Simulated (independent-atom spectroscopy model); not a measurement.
# Electron backscattering and penetration of VSn₂

Material: VSn₂, density 7.885 g/cm³ (from a cell in the Crystallography Open Database). Monte Carlo simulation with 6000 electron tracks, free-atom Dirac elastic cross sections and the Joy-Luo stopping power; no straggling, secondaries or channelling.

Beam tilt 45° from the normal.

| beam (keV) | backscatter coefficient | mean exit energy / beam energy | depth holding 99 % of tracks (nm) | median deposition depth (nm) | radius holding 90 % of exits (nm) |
| --- | --- | --- | --- | --- | --- |
| 2 | 0.46 | 0.72 | 35 | 8.9 | 19 |
| 15 | 0.49 | 0.77 | 710 | 200 | 410 |
| 25 | 0.49 | 0.77 | 1700 | 450 | 950 |

Run: 0.91 s of CPU time on 1 thread of Intel(R) Xeon(R) Processor @ 2.60GHz (shared host), peak memory 0.87 GiB.
